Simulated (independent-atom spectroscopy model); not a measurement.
Model calculation of the specular X-ray reflectivity by Parratt recursion with Névot-Croce roughness and Henke factors; no beam divergence or background; θ is the grazing angle of incidence, not 2θ. Photon energy 10000 eV (λ = 1.2398 Å).

Task: A film of InP lies on SiC (density 3.21 g/cm³, roughness 0.4 nm). What thickness, density and surface roughness give this curve?

```csv
θ (°),log₁₀ R
0.1,-0.02
0.15,-0.04
0.2,-0.10
0.25,-0.68
0.3,-1.32
0.35,-1.89
0.4,-2.04
0.45,-2.16
0.5,-2.43
0.55,-2.76
0.6,-2.93
0.65,-2.94
0.7,-3.02
0.75,-3.22
0.8,-3.47
0.85,-3.56
0.9,-3.54
0.95,-3.58
1,-3.75
1.05,-3.95
1.1,-4.02
1.15,-3.99
1.2,-4.02
1.25,-4.15
1.3,-4.32
1.35,-4.39
1.4,-4.36
1.45,-4.37
1.5,-4.47
1.55,-4.62
1.6,-4.69
1.65,-4.68
1.7,-4.68
1.75,-4.75
1.8,-4.87
1.85,-4.95
1.9,-4.95
1.95,-4.94
2,-5.00
2.05,-5.10
```

Result: The curve was made with thickness 13.7 nm, density 4.26 g/cm³ and roughness 0.1 nm. In a fit the fringe spacing fixes the thickness, the fringe contrast, and the critical angle where the film's is the higher one, the density, and the decay at high angle the roughness. Three successive clear minima on this grid, from 0.85° to 1.35°, give λ/(2Δsin θ) ≈ 14 nm without a refraction correction.
